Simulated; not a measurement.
Mo3Ir:
```
Mo3Ir
1.0
    3.91395     0.00000     0.00000
    0.00000     3.91395     0.00000
    0.00000     0.00000     3.91395
Mo Ir
3 1
Direct
  0.00000   0.50000   0.50000
  0.50000   0.50000   0.00000
  0.50000   0.00000   0.50000
  0.00000   0.00000   0.00000
```

Relaxed with PBEsol. Special points in fractions of this cell's reciprocal vectors: Γ (0.000, 0.000, 0.000); X (0.000, 0.500, 0.000); M (0.500, 0.500, 0.000); R (0.500, 0.500, 0.500).

List the band energies nearest the Fermi level at these points for plane-wave PAW PBEsol.

In eV from the Fermi level; about four levels below and three above (degenerate sets whole), none deeper than 8.9 eV; points with the same levels are listed once.

| k | below | above |
|---|---|---|
| Γ | -5.31 -5.31 -5.31 -1.54 -1.54 -1.54 | 1.02 1.02 3.48 3.48 |
| X | -2.29 -2.29 -1.89 -0.10 | 0.30 0.30 0.73 |
| M | -2.10 -2.10 -2.01 -1.80 | 0.47 0.47 0.48 |
| R | -1.77 -1.77 -1.77 -1.12 -1.12 -1.12 | 1.00 1.00 1.00 |

Space group Pm-3m (Cu3Au type). A made-up cell: these elements were put on the sites of a structure type; neither database checked (COD, Materials Project) lists it. Whether it is the stable phase at ambient conditions was not checked. The cell was relaxed with PBEsol under the symmetry of its start; of distortions, only those at the zone centre were tested. The run is not spin-polarised. Spin–orbit coupling is left out wherever it is not named.

Potentials: the earlier of the program's two PAW sets. The files were generated under PBE; for other functionals the program regenerates the frozen cores, and for LDA and PBEsol the local potential too.
